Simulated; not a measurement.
**Trial structures of LaCl3**

LaCl3 was placed in 5 structures, taken from a database of computed structures, borrowed from other compounds or built from prototypes, and relaxed with PBEsol and then r2SCAN+rVV10 in a PAW code, symmetry kept. Energies are static, from a final single point; gaps are the least over its mesh and special points. Computed values for non-magnetic cells; some structures come from databases, others from prototypes and may be hypothetical.

```
                         start   ends in  volume (Å³/atom)  energy, r2SCAN+rVV10 (meV/atom)  gap, r2SCAN+rVV10 (eV)    shaken (PBEsol)
          TiPt3 type (No. 194)  P6_3/mmc             23.03                              281                    3.11      falls 281 meV
          TiAl3 type (No. 139)    I4/mmm             21.99                              300                    3.03      falls 174 meV
           ReO3 type (No. 167)      R-3c             31.44                              146                    5.00  returns (8 atoms)
database cell P6_3/m (8 atoms)    P6_3/m             26.35                                0                    4.43  returns (8 atoms)
             CaP3 type (No. 2)       P-1             29.68                               95                    4.75  returns (8 atoms)
```
Energies count from the lowest cell; the last column tells what a randomly displaced small cell does when relaxed without symmetry, which tests only the distortions that fit it.

Of the symmetric cells the lowest is the one started from database cell P6_3/m (8 atoms), which ends in P6_3/m (No. 176), 95 meV an atom below the next (CaP3 type (No. 2)). With PBEsol some shaken cells land within 15 meV an atom of the lowest symmetric one. Other structures, not tried here, could lie lower.

The cells shaken are PBEsol's, whose volumes can differ from those tabled by ten per cent. The falls are PBEsol's, in meV an atom on the shaken cell's own mesh; a cell that falls isn't a minimum, and its place in the table may change once it distorts.

The cells in order of energy (the first three):
- database cell P6_3/m (8 atoms): P6_3/m, 26.35 Å³ an atom. La is surrounded by 9 Cl at 2.95 Å; Cl is surrounded by 3 La at 2.95 Å.
- CaP3 type (No. 2): P-1, 29.68 Å³ an atom. Around La lie 7 Cl at 2.77–2.96 Å; around Cl lie 3 La at 2.89–2.96 Å; around Cl lie 2 La at 2.79–2.80 Å; around Cl lie 2 La at 2.77–2.83 Å.
- ReO3 type (No. 167): R-3c, 31.44 Å³ an atom. Around La lie 6 Cl at 2.79 Å; around Cl lie 2 La at 2.79 Å.

The lowest symmetric cell:
```yaml
crystal:
  lattice:
    - [7.46705, 0.00000, 0.00000]
    - [-3.73353, 6.46666, 0.00000]
    - [0.00000, 0.00000, 4.36490]
  atoms:
    - { symbol: La, position: [0.66667, 0.33333, 0.75000] }
    - { symbol: La, position: [0.33333, 0.66667, 0.25000] }
    - { symbol: Cl, position: [0.61378, 0.69963, 0.75000] }
    - { symbol: Cl, position: [0.91415, 0.61378, 0.25000] }
    - { symbol: Cl, position: [0.38622, 0.30037, 0.25000] }
    - { symbol: Cl, position: [0.08585, 0.38622, 0.75000] }
    - { symbol: Cl, position: [0.30037, 0.91415, 0.75000] }
    - { symbol: Cl, position: [0.69963, 0.08585, 0.25000] }
```

The runs are scalar-relativistic, without spin-orbit coupling.

Wall-clock times with 4 to 8 atoms in the input: r2SCAN+rVV10 single point (5 runs), 14 to 43 s each; PBEsol relaxation (10 runs), 21 s to 21 min each; r2SCAN+rVV10 relaxation (5 runs), 43 s to 3.3 min each. They ran on 2 to 4 threads of various Arm Neoverse and Intel Xeon processors. Launch command of the longest: `dft run input.yaml --threads 2 --pin off --max-ram 2211MiB --backend cpu --events-out ev --progress --plain --runs-dir out`. Each time covers all that its run computed. The hosts were shared, and the program was a development build.
